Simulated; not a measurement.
V$_{2}$CdO$_{6}$:
Space group C2/m (No. 12); a = 10.077 Å, b = 3.572 Å, c = 7.105 Å, α = γ = 90.00°, β = 101.58°

| atom | site | symmetry | x | y | z |
|---|---|---|---|---|---|
| V | 4i | m | 0.2417 | 0.0000 | 0.1768 |
| Cd | 2c | 2/m | 0.5000 | 0.5000 | 0.5000 |
| O | 4i | m | 0.0971 | 0.0000 | 0.2464 |
| O | 4i | m | 0.2588 | 0.5000 | 0.1045 |
| O | 4i | m | 0.3684 | 0.0000 | 0.3718 |
(The calculation used a cell of 9 atoms; values per cell refer to that cell.)

Relaxed at zero pressure with plane-wave PAW PBEsol.

Q: The volume is raised by 3 % and shape and atoms relax at that volume. What pressure results, and how do the axes share the change?

A: -0.4 GPa; a 2.2 %, b -0.1 %, c 0.4 %; the energy rises by 1 meV/atom.

Q: The gap sampled on the k-mesh is 2.54 eV before. And after?

A: 2.54 eV.

Q: Give the new structure.

A: 
Space group C2/m (No. 12); a = 10.3028 Å, b = 3.5701 Å, c = 7.1364 Å, α = 90.00°, β = 100.55°, γ = 90.00°

```
atom  site  symmetry       x       y       z
----  ----  --------  ------  ------  ------
V       4i         m  0.2486  0.0000  0.1788
Cd      2c       2/m  0.5000  0.5000  0.5000
O       4i         m  0.1110  0.0000  0.2605
O       4i         m  0.2637  0.5000  0.1045
O       4i         m  0.3767  0.0000  0.3637
```

The phase is kept; no other phase was compared at this pressure.

The first step of the workflow began from a Materials Project structure, measured or hypothetical; the Crystallography Open Database files this formula in space group No. 12, but the cells were not matched. Its standing as an ambient phase is unchecked. Symmetry was held in the PBEsol relaxation; whether a distortion lowers the energy is not shown. No spin polarisation was allowed. No Hubbard U is applied. Scalar-relativistic: spin–orbit coupling is off unless named, which matters more the heavier the elements.

Potentials: the later of the program's two PAW sets.
